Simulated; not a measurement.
Formation energies at 0 K from plane-wave PAW PBEsol, against the elements in the same set-up, with no fitted corrections:

```json
[
 {"phase": "SiGe, R-3m (Si on 6c, Ge on 6c)", "ΔH_f (eV/atom)": "0.012"},
 {"phase": "Si3Ge, P-4m2 (Si on 2g, Si on 1a, Ge on 1c)", "ΔH_f (eV/atom)": "0.011"}
]
```

### Question
Is SiGe3, P-4m2 (Si on 1a, Ge on 2g, Ge on 1c) stable against these phases and the elements? Estimate its formation energy too.

### Answer
Its ΔH_f is 0.013 eV/atom. The lowest competing mixture is 0.75 Ge + 0.25 Si (fractions of atoms) at 0.000 eV/atom, so it lies 13 meV/atom above it and would decompose. The full set behind this holds at least three quarters of the ordered compounds of these elements in the selection from the Crystallography Open Database that was checked; others could change the result.

Typed or built starts, not in the databases checked: SiGe3, P-4m2 (Si on 1a, Ge on 2g, Ge on 1c); SiGe, R-3m (Si on 6c, Ge on 6c); Si3Ge, P-4m2 (Si on 2g, Si on 1a, Ge on 1c). All cells were relaxed under the symmetry of their starts (and spin orders); stability against distortions was not tested throughout. Scalar-relativistic: spin–orbit coupling is off unless named, which matters more the heavier the elements.

Potentials: the earlier of the program's two PAW sets. The files were generated under PBE; for other functionals the program regenerates the frozen cores, and for LDA and PBEsol the local potential too.

Formation energies count from the lowest solids of the elements computed at the same level, not from gases.
